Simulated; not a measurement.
# AuCu3-type PaCu3

The computed numbers are results of PBEsol, scalar-relativistic (collinear spin) in a plane-wave PAW code at 420 eV, 8×8×8 k-mesh, Gaussian smearing of 0.05 eV; PAW files: the program's generated set soft_2.

```xyz
4
Lattice="4.0380 0.0000 0.0000 0.0000 4.0380 0.0000 0.0000 0.0000 4.0380" Properties=species:S:1:pos:R:3 pbc="T T T"
Pa    0.0000    0.0000    0.0000
Cu    0.0000    2.0190    2.0190
Cu    2.0190    2.0190    0.0000
Cu    2.0190    0.0000    2.0190
```

The start was a prototype's sites filled with these elements, not a measured cell.

Magnetic state: non-magnetic, site spin moments none.

The cell has space group Pm-3m (read at 0.01 Å). In it the stress is 0.00, 0.00, 0.00, 0.00, 0.00, 0.00 GPa and the largest force component 0.000 eV/Å. Each change below starts from this cell, without further relaxation. Stress is in GPa, positive in compression, in the order xx, yy, zz, yz, xz, xy; energies are counted from the cell above and are free energies with the smearing's entropy, which match forces and stress in a metal.

Q: What happens when atom 4 (Cu) is moved by 0.12 Å along y?

A: The energy changes by -19.3 meV per cell, and the force on it along the shift is 0.315 eV/Å (−F/u = -2.63 eV/Å²). Stress: -0.03, 0.06, -0.03, 0.00, 0.00, 0.00.
| atom | Fx (eV/Å) | Fy | Fz |
| --- | --- | --- | --- |
| Pa1 | 0.000 | -0.222 | 0.000 |
| Cu2 | 0.000 | -0.047 | 0.000 |
| Cu3 | 0.000 | -0.047 | 0.000 |
| Cu4 | 0.000 | 0.315 | 0.000 |

Q: What stress follows from an engineering strain of 2 % in yy, atoms carried along?

A: -2.43, -1.69, -2.43, 0.00, 0.00, 0.00 GPa; the energy changes by 6.8 meV per cell.
The stress across the strain changes more than along it (C12 over C11 with clamped atoms), which a stable cubic crystal can't show: the cell is unstable or the mesh too coarse.
The change of the stress over the strain gives a clamped-atom stiffness of about 85 GPa for this component, a secant value that lies under the elastic constant in tension and over it in compression, by several per cent for each per cent of strain.
In a harmonic crystal the energy would rise by V(½Cε² − σ₀ε), with σ₀ the stress of the unstrained cell, = 6.9 meV, which matches.

These numbers lack spin–orbit coupling. The run wasn't fully tested for a lower electronic state. A displaced or strained copy of the relaxed cell lay 4.9 meV/atom lower, so the structure isn't a true minimum at this level, unless the mesh, which matters in a metal, makes it so.

Run times: 3 timed runs behind this (inputs of 4 atoms) took 20 to 32 s of wall time each, on 4 threads (processor not recorded). The program was a development build.
